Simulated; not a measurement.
A starting guess for Sn:

```xyz
2
Lattice="-2.9159 2.9159 1.5910 2.9159 -2.9159 1.5910 2.9159 2.9159 -1.5910" Properties=species:S:1:pos:R:3 pbc="T T T"
Sn     0.0000     2.9159     0.7955
Sn     0.0000     0.0000     0.0000
```

Question: What pressure does the unnamed program at the PBEsol level (PAW) find here?

Answer: -0.4 GPa.

Question: Cell and atoms are relaxed under the start's symmetry. What changes?

Answer: The volume shrinks by 0.8 % and the energy changes by 0 meV/atom; space group I4_1/amd. Structure at the end of this first relaxation, on a coarse k-mesh:
```xyz
2
Lattice="-2.9131 2.9131 1.5821 2.9131 -2.9131 1.5821 2.9131 2.9131 -1.5821" Properties=species:S:1:pos:R:3 pbc="T T T"
Sn     0.0000     2.9131     0.7910
Sn     0.0000     0.0000     0.0000
```

The PBEsol relaxation kept the symmetry of its start. Scalar-relativistic: spin–orbit coupling is off unless named, which matters more the heavier the elements.

Potentials: the later of the program's two PAW sets.
